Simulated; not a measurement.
## AlGaN2 and its competing phases

These are results of DFT PBE, scalar-relativistic, plane waves, PAW, not measurements. All cells share a 420 eV cutoff and Γ-centred k meshes spaced at most about 0.3 Å⁻¹ (about 0.25 or finer for metals, 2π included). No spin polarisation.

The zero of energy is the elements' standard structures at the same level (N₂ as a molecule); no fitted shifts are applied.

Temperature and zero-point effects are left out.

The competitors are the elements and 8 reference phases of this chemical system (from databases or known types: Al2GaN3, Al3Ga, Al3GaN4, AlGa3, AlGa3N4, AlGaN2, AlN, GaN), relaxed at the same level; other known phases may be missing.

The candidate was reached from: random cell.

```
Al Ga N
1.0
     3.62654    0.00000    0.00000
     0.00000    4.00288    0.00000
     0.00000    0.00000    4.03734
Al Ga N
1 1 2
Direct
  0.00000 0.00000 0.50000
  0.00000 0.50000 0.00000
  0.50000 0.00000 0.50000
  0.00000 0.00000 0.00000
```

Question: Is it stable, and against what?

Answer: Not stable. Its formation energy is 0.644 eV/atom. The lowest competing mixture at this composition is this:

```tsv
phase	space group	source	share of atoms	ΔE_f (eV/atom)
AlN	P6_3mc (No. 186)	COD	0.5000	-1.368
GaN	P6_3mc (No. 186)	Materials Project	0.5000	-0.443
```

The mixture lies at -0.906 eV/atom, and the candidate lies 1.55 eV/atom above it. The candidate matches no cell in the subsets of the Crystallography Open Database and the Materials Project at hand. A phase this far over the hull is unlikely to be made. Shaken at random and relaxed again it fell by 1.54 eV/atom, so it probably isn't a firm minimum.
